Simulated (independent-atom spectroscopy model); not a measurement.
Data sheet for Zr₃Rh₅ from an independent-atom model

Density 9.927 g/cm³ (from a DFT-relaxed cell); formula mass 788 g/mol; mass fractions Zr 34.7 %, Rh 65.3 %.

**X-ray fluorescence.** Calculated with the Sherman equation for a thick sample under monochromatic light: primary fluorescence only, ideal detector. Only a fixed set of main lines is modelled (Kα, Kβ; from Sc Lℓ, Lη, Lα, Lβ1-4,6,15, Lγ1-3; from Gd Mα and Mβ, which are rough), and Siegbahn partners within 80 eV are merged at their weighted mean. Lines under 1 keV or 0.3 % are left out.

Conditions: 20.216 keV photons, incidence 30°, take-off 60° from the surface.

```tsv
energy (keV)	assignment	relative intensity	depth (μm)
2.042	Zr Lα1,2	0.48	0.81
15.691	Zr Kα2	52.0	9.9
15.775	Zr Kα1	100.0	10
17.662	Zr Kβ1,3	27.1	11
17.969	Zr Kβ2	3.9	11
```

The depth is the 1/e sampling depth of each line in this geometry.

**Core-loss edges.** Calculated core-loss signals from Born partial cross sections, each subshell integrated from its own tabulated edge; fine structure, white lines and giant resonances are missing. Listed are K, p, d and f edges from 35 to 3200 eV; where a pair is split by more than 0.35 of the window only the lower edge is given, and overlap of windows is ignored.

Conditions: 200 keV beam, collection semi-angle 50 mrad, window 200 eV.

| edge (eV) | assignment | relative intensity | cross section (b) |
| --- | --- | --- | --- |
| 47 | Rh N2,3 | 100.0 | 107000 |
| 179 | Zr M4,5 | 46.2 | 82200 |
| 307 | Rh M4,5 | 38.8 | 41500 |
| 330 | Zr M2,3 | 5.9 | 10500 |
| 496 | Rh M2,3 | 5.5 | 5850 |
| 2223 | Zr L3 | 0.21 | 373 |
| 3004 | Rh L3 | 0.16 | 176 |

**Photoelectron survey.** Simulated without chemical shifts from Dirac-Slater cross sections, dipole angular factors and TPP-2M paths; analyser transmission is flat. The TPP-2M gap parameter is set to 0, which shortens the paths if the solid is an insulator. Listed are full shells bound by more than 14 eV, with kinetic energy above 150 eV and area above 1 % of the strongest (a doublet is listed only if both partners pass the cuts on binding and kinetic energy, and then whole if its stronger partner passes 1 %); Auger lines and the 2s levels of N, O and F are left out, and shallow levels are bands in real solids.

Conditions: photon energy 1486.7 eV, 54.7° between source and analyser.

Peaks as binding energy (eV) (assignment, relative intensity): 27.1 (Zr 4p3/2, 5.9), 28.5 (Zr 4p1/2, 3.1), 47.3 (Rh 4p3/2, 16.3), 50.5 (Rh 4p1/2, 8.4), 50.6 (Zr 4s, 3.1), 81.4 (Rh 4s, 7.8), 178.8 (Zr 3d5/2, 32.4), 181.1 (Zr 3d3/2, 22.3), 307.2 (Rh 3d5/2, 100.0), 311.9 (Rh 3d3/2, 68.8), 329.8 (Zr 3p3/2, 37.0), 343.5 (Zr 3p1/2, 18.8), 430.3 (Zr 3s, 14.3), 496.5 (Rh 3p3/2, 77.6), 521.3 (Rh 3p1/2, 38.4), 628.1 (Rh 3s, 26.6).

**Electron mean free paths.** Calculated: TPP-2M for λ, Dirac partial waves of free atoms for elastic scattering, and the effective attenuation length L = λ(1 − 0.738 ω), ω being the single-scattering albedo. The TPP-2M gap parameter is set to 0, which shortens the paths if the solid is an insulator. Both formulas are extrapolated above 2 keV.

TPP-2M valence count per formula unit: 57; free-electron plasmon energy 24.4 eV.

```tsv
energy (eV)	inelastic λ (nm)	elastic (nm)	transport (nm)	albedo	attenuation length (nm)
100	0.459	0.178	0.630	0.421	0.316
111	0.468	0.190	0.662	0.414	0.325
200	0.579	0.276	0.877	0.398	0.409
367	0.813	0.385	1.28	0.388	0.580
700	1.25	0.537	2.28	0.355	0.926
1200	1.86	0.708	4.23	0.306	1.44
1400	2.09	0.768	5.10	0.291	1.64
2000	2.76	0.932	8.07	0.255	2.24
```
